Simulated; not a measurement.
HgS in space group P3_221 (No. 154; Hg on 3a, S on 3b) under volume change, r²SCAN+D4 (plane waves, PAW), shape and atoms relaxed at each volume.

```tsv
V (Å³/atom)	E − E(relaxed) (meV/atom)	P (GPa)	gap on the k-mesh (eV)
22.190	17.0	2.88	1.43
22.921	?	?	?
23.653	1.6	0.77	1.68
24.385	0.0	0.00	1.79
25.116	1.3	-0.56	1.89
25.848	4.9	-1.00	1.98
26.579	?	?	?
```

Q: Some entries are withheld; supply them.

A: 
- 26.579, E − E(relaxed) (meV/atom): 10.2
- 26.579, P (GPa): -1.33
- 26.579, gap on the k-mesh (eV): 2.07
- 22.921, E − E(relaxed) (meV/atom): 6.8
- 22.921, P (GPa): 1.64
- 22.921, gap on the k-mesh (eV): 1.55

Q: What does a third-order Birch–Murnaghan fit give for V₀, B₀ and B′?

A: V₀ = 24.39 Å³/atom, B₀ = 21.4 GPa, B′ = 7.4.

Q: How does the gap respond to pressure near equilibrium?

A: dE_g/d ln V ≈ 3.5 eV, so dE_g/dP = −(dE_g/d ln V)/B₀ ≈ -170 meV/GPa (for the gap sampled on this mesh).

The r²SCAN+D4 relaxation kept the symmetry of its start; of distortions, only those at the zone centre were tested. Spin–orbit coupling is left out wherever it is not named.

Potentials: the later of the program's two PAW sets.
